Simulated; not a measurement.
A run. Input:

Input:
```yaml
crystal:
  lattice:
    - [3.2894014852, 0.0, 0.0]
    - [0.0, 4.549582911, 0.0]
    - [0.0, 0.0, 42.0]
  periodic: [true, true, false]
  atoms:
    - { symbol: P, position: [0.0, 0.6617652933, 0.4591000689] }
    - { symbol: P, position: [0.5, 0.3382347067, 0.4591000689] }
    - { symbol: P, position: [0.0, 0.8386811463, 0.4092354982] }
    - { symbol: P, position: [0.5, 0.1613188537, 0.4092354982] }
    - { symbol: P, position: [0.0, 0.1613188537, 0.5907645018] }
    - { symbol: P, position: [0.5, 0.8386811463, 0.5907645018] }
    - { symbol: P, position: [0.0, 0.3382347067, 0.5408999311] }
    - { symbol: P, position: [0.5, 0.6617652933, 0.5408999311] }
kpoints:
  mp_grid: { grid: [10, 8, 1] }
hamiltonian:
  xc: r2scan
  dispersion: d4
  pseudopotentials: { kind: paw }
scf:
  occupations: { method: fixed }
checkpoint: { read: static.run }
output: { write_density: true, elf: true, volumetric_format: npy }
```

Output (shortened):

```
Pseudopotential: P, paw, valence charge 5
Functional definition: r2SCAN
Crystal: 8 atoms, lattice volume = 628.547 Å³
Basis set: ecut = 500 eV, 15915 PW (Γ), exchange–correlation on 96×144×1280 points (64 copies of the dense FFT grid, shifted against one another)
Bands: 28, of which v1, the nominal top of the filled ones, is band 20 counted from 1 (19 counted from 0)
Symmetry: 8 space group operations
Space group: Pccm (ITA 49), of the structure as read, at distance tolerance 8.6e-5 Å
k-points: 30 of 80
Stability of the state it starts from, as read at its close in the unpolarized treatment …
iter 1 solved again at ethr=3.95e-7 eV; its pass at ethr=3.10e-3 eV (dr2=1.58e-4 eV) is discarded
SCF iter   1: F=—  HF=-6074.004218 eV  |F-HF|=—  |Δ(HF+E_count)|=         —  Δρ=8.79e-7  dr2=4.81e-9  dr2_τ=2.22e-10  ethr=3.95e-7  ⟨swp⟩=5.1  Hψ=8475  notcnv=0  defer=180
preconditioner: auto → Resta (q_TF=auto, 1.724 Å⁻¹)
SCF iter   2: F=—  HF=-6074.004263 eV  |F-HF|=—  |Δ(HF+E_count)|=   4.54e-5  Δρ=5.02e-7  dr2=2.87e-9  dr2_τ=2.26e-10  ethr=1.20e-11  ⟨swp⟩=20.3  Hψ=7571  notcnv=0
SCF iter   3: F=-6074.004263 eV  HF=-6074.004263 eV  |F-HF|=5.08e-10  |Δ(HF+E_count)|=  4.08e-10  Δρ=3.10e-7  dr2=7.48e-10  dr2_τ=3.73e-11  ethr=7.18e-12  ⟨swp⟩=1.0  Hψ=2195  notcnv=0
SCF 1 converged in 3 iterations: F = -6074.004263 eV  dr2 = 7.48e-10
SCF converged after 3 iterations
Free energy (F): -6074.004263 eV
Harris-Foulkes:  -6074.004263 eV  (|F-HF|=5.08e-10)
Internal energy: -6074.004263 eV  (E = F + TS)
E sigma→0 (E₀):  -6074.004263 eV
Fermi energy:    -4.891496 eV
--- Per-component energies (eV) ---
  E_band       = -468.386236
  E_kinetic    = 559.866561
  E_local      = -68712.574645  (includes V_loc(G=0)·N_el)
  E_nonlocal   = 266.596728
  E_hartree    = 33987.807189
  E_xc         = -465.387541
  E_vxc        = -519.646815  (∫ρ·V_xc dr)
  E_paw        = -4606.157825  (= ΣΔE_a)
  E_vpaw       = -62.745294  (= ΣTr[D̂ρ^β])
  E_aug_tail   = 0.000004  (compensation charges beyond the density's cutoff)
  E_vtau       = 24.504289  (kinetic-family band-sum trace: ∫τ·v_τ [+ j·A + Jᵃ·Aᵃ] dr)
  E_ewald      = 32897.448280
  E_disp       = -0.876276  (pairwise vdW)
  E_core_change = -0.726737  (= ΣΔE_core)
  E_smearing   =  0.000000  (= −TS)
  E_closure    = 0.000000  (closes the sum)
  Σ components = -6074.004263   (vs F -6074.004263, Δ=0.00e0)
  [band-id]    e_kinetic+e_local+e_nonlocal+2·e_hartree+e_vxc+e_vpaw+e_augmentation_tail+e_vtau = -468.384795   (vs E_band -468.386236, Δ=1.44e-3)
--- Band table (eV; the first three rows and the last of 30) ---
  k-point 0: bands = ["-21.1436", "-21.0647", "-18.5419", "-18.3324", "-14.8111", "-14.7734", "-11.6089", "-11.0158", "-10.1494", "-10.0634", "-9.8086", "-9.7974", "-8.9127", "-8.8514", "-7.2389", "-7.2230", "-7.1132", "-6.6252", "-5.4811", "-4.8915", …
  k-point 1: bands = ["-21.0620", "-20.9824", "-18.6449", "-18.4527", "-14.8690", "-14.7946", "-11.9239", "-11.4758", "-10.0902", "-9.7280", "-9.6549", "-9.3503", "-8.8497", "-8.7880", "-7.2776", "-7.1720", "-6.8390", "-6.3225", "-6.1121", "-5.3789", …
  k-point 2: bands = ["-20.8226", "-20.7404", "-18.9543", "-18.8003", "-14.8855", "-14.7379", "-12.6671", "-12.3359", "-9.8280", "-9.1489", "-8.8531", "-8.6679", "-8.6046", "-8.5363", "-7.4445", "-7.3493", "-7.0750", "-6.2998", "-6.0553", "-5.6518", …
  k-point 29: bands = ["-17.7397", "-17.7397", "-17.6861", "-17.6861", "-15.6767", "-15.6767", "-15.5299", "-15.5299", "-10.6128", "-10.6128", "-10.4211", "-10.4211", "-10.0519", "-10.0519", "-9.9564", "-9.9564", "-6.4730", "-6.4730", "-6.4337", "-6.4337", …
```

Cost: about 60 core-seconds (a rough figure) on shared cores.

The layer was typed in or built on a layer type; whether it exists free-standing was not checked. Symmetry was held in the r²SCAN+D4 relaxation; whether a distortion lowers the energy is not shown.

Potentials: the later of the program's two PAW sets.

The program is a plane-wave DFT code.
